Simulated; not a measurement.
MoSi2-type LuSi₂

Method: PBE, scalar-relativistic; no spin polarisation; PAW, 420 eV, Γ-centred 14×14×14 mesh, 0.05 eV Gaussian smearing; PAW files: the program's generated set soft_2.

```
CELL_PARAMETERS angstrom
-1.67979 1.67979 4.83011
1.67979 -1.67979 4.83011
1.67979 1.67979 -4.83011
ATOMIC_POSITIONS crystal
Lu 0.00000 0.00000 0.00000
Si 0.29978 0.29978 0.00000
Si 0.70022 0.70022 0.00000
```

The start was a prototype's sites filled with these elements. The Crystallography Open Database lists the compound in space group P6/mmm, so this is a trial structure.

The cell has space group I4/mmm (read at 0.01 Å). In it the stress is 0.00, 0.00, 0.00, 0.00, 0.00, 0.00 GPa and the largest force component 0.000 eV/Å. Each change below starts from this cell, without further relaxation. Stress is in GPa, positive in compression, in the order xx, yy, zz, yz, xz, xy; energies are counted from the cell above and are free energies with the smearing's entropy, which match forces and stress in a metal.

Q: What happens when atom 2 (Si) is moved by 0.02 Å along y?

A: The energy changes by 0.8 meV per cell, and the force on it along the shift is -0.076 eV/Å (−F/u = 3.79 eV/Å²). Stress: 0.02, 0.01, 0.01, -0.08, 0.00, 0.00.
```
atom  Fx (eV/Å)      Fy      Fz
 Lu1      0.000   0.010   0.001
 Si2      0.000  -0.076   0.001
 Si3      0.000   0.066  -0.001
```

Q: What happens when atom 2 (Si) is moved by 0.20 Å along x?

A: The energy changes by 73.2 meV per cell, and the force on it along the shift is -0.749 eV/Å (−F/u = 3.74 eV/Å²). Stress: 0.35, 2.01, 0.74, 0.00, -0.81, 0.00.
```tsv
atom	Fx (eV/Å)	Fy	Fz
Lu1	0.122	0.000	0.083
Si2	-0.749	0.000	0.106
Si3	0.627	0.000	-0.190
```
In a harmonic crystal the energy would rise by −½F·u = ½ × 3.74 × 0.20² eV = 74.9 meV, which matches.

Q: What stress follows from an engineering strain of 2 % in xz, atoms carried along?

A: 0.00, 0.07, 0.04, 0.00, -0.68, 0.00 GPa; the energy changes by 2.3 meV per cell.
```tsv
atom	Fx (eV/Å)	Fy	Fz
Lu1	0.000	0.000	0.000
Si2	-0.029	0.000	0.000
Si3	0.029	0.000	0.000
```
The change of the stress over the strain gives a clamped-atom stiffness of about 34 GPa for this component.
In a harmonic crystal the energy would rise by V(½Cε² − σ₀ε), with σ₀ the stress of the unstrained cell, = 2.3 meV, which matches.

Q: What stress follows from an engineering strain of 2 % in xx, atoms carried along?

A: -3.35, -0.86, -0.75, 0.00, 0.00, 0.00 GPa; the energy changes by 11.2 meV per cell.
| atom | Fx (eV/Å) | Fy | Fz |
| --- | --- | --- | --- |
| Lu1 | 0.000 | 0.000 | 0.000 |
| Si2 | 0.000 | 0.000 | -0.017 |
| Si3 | 0.000 | 0.000 | 0.017 |
The change of the stress over the strain gives a clamped-atom stiffness of about 167 GPa for this component, a secant value that lies under the elastic constant in tension and over it in compression, by several per cent for each per cent of strain.
In a harmonic crystal the energy would rise by V(½Cε² − σ₀ε), with σ₀ the stress of the unstrained cell, = 11.4 meV, which matches.

Q: All atoms and the cell are disturbed at random:
```
CELL_PARAMETERS angstrom
-1.73708 1.64395 4.81079
1.61745 -1.71463 4.79377
1.75465 1.73221 -4.83537
ATOMIC_POSITIONS crystal
Lu 0.97829 0.98883 0.97808
Si 0.30422 0.27160 0.99402
Si 0.71750 0.73956 0.02790
```
Give the energy change, the stress and the forces.

A: 228.5 meV per cell; stress 1.85, 3.27, 4.51, 0.10, 1.58, -0.43 GPa.
```
atom  Fx (eV/Å)      Fy      Fz
 Lu1     -0.022   0.060   0.788
 Si2      0.821  -0.300   0.788
 Si3     -0.799   0.240  -1.576
```

Q: All atoms and the cell are disturbed at random:
```xyz
3
Lattice="-1.7386 1.6976 4.8695 1.6779 -1.7225 4.8571 1.7262 1.7101 -4.8782" Properties=species:S:1:pos:R:3 pbc="T T T"
Lu    0.0117    0.0204   -0.0333
Si   -0.0082   -0.0281    2.9114
Si   -0.0642   -0.0173    6.8485
```
Give the energy change, the stress and the forces.

A: 30.7 meV per cell; stress -2.66, -2.83, -1.82, 0.20, 0.20, -0.09 GPa.
```tsv
atom	Fx (eV/Å)	Fy	Fz
Lu1	0.001	-0.022	0.358
Si2	-0.074	0.085	-0.050
Si3	0.073	-0.063	-0.308
```

For elements this heavy, spin–orbit coupling would shift levels and gaps; it isn't included here. The cell is a metal with an odd number of electrons, and spin polarisation wasn't tried.

Run times: 7 timed runs behind this (PBE single point; inputs of 3 atoms) needed 17 s to 2.1 min of wall time each (median 59 s), on 2 threads of Arm Neoverse V1. Launch command: `dft run input.yaml --threads 2 --pin off --max-ram 2662MiB --backend cpu --events-out ev --progress --plain --runs-dir out`. The hosts were shared with other jobs. The program was a development build.
